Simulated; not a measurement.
TaC:
```cif
data_CTa
_chemical_formula_sum 'C1 Ta1'
_space_group_name_H-M_alt 'P 1'
_space_group_IT_number 1
_cell_length_a 3.15501
_cell_length_b 3.15501
_cell_length_c 3.15501
_cell_angle_alpha 60.000
_cell_angle_beta 60.000
_cell_angle_gamma 60.000
loop_
_space_group_symop_operation_xyz
  'x, y, z'
loop_
_atom_site_label
_atom_site_type_symbol
_atom_site_fract_x
_atom_site_fract_y
_atom_site_fract_z
_atom_site_occupancy
C1 C 0.00000 0.00000 0.00000 1
Ta1 Ta 0.50000 0.50000 0.50000 1
```

Relaxed with r²SCAN.

**Question.** Decompose the optical modes at the zone centre into irreducible representations, and say which are infrared and Raman allowed.

**Answer.** Point group m-3m: Γ_opt = T1u. Infrared: T1u. Raman: none.

**Question.** Assign frequencies (DFPT, plane-wave PAW r²SCAN).

**Answer.** T1u 539 cm⁻¹.

Space group Fm-3m (rock salt). The cell was relaxed with r²SCAN under the symmetry of its start; of distortions, only those at the zone centre were tested. No spin polarisation was allowed. As this level gives no gap, phonon frequencies hold no LO–TO term and depend on the k-mesh and smearing (Fermi–Dirac, 0.1 eV here). Scalar-relativistic: spin–orbit coupling is off unless named, which matters more the heavier the elements.

Potentials: the later of the program's two PAW sets.
